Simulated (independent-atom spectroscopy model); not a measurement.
## TiIN: microprobe k-ratios

Material: TiIN, density 5.055 g/cm³ (from a cell in the Crystallography Open Database). k-ratios are calculated against notional pure-element standards by Monte Carlo with 8000 tracks; absorption is included, secondary fluorescence is not, and H to Be give no line. Absorption of lines under 1 keV comes from tables that are poor there, so their k-ratios are uncertain by tens of per cent; lines near an edge of the matrix are ill-defined too.

Beam 10 keV at normal incidence, take-off angle 52.5°.

```
 line  mass share (%)  k-ratio  k / mass fraction  escaping fraction  mean depth (nm)
Ti Kα            25.4    0.281               1.11               0.98              130
 I Lα            67.2    0.606               0.90               0.97              140
 N Kα             7.4   0.0790               1.06               0.61              200
```

Run: 0.47 s of CPU time on 1 thread of Intel(R) Xeon(R) Processor @ 2.60GHz (shared host), peak memory 0.87 GiB. The time includes the standards where they had not yet been cached.
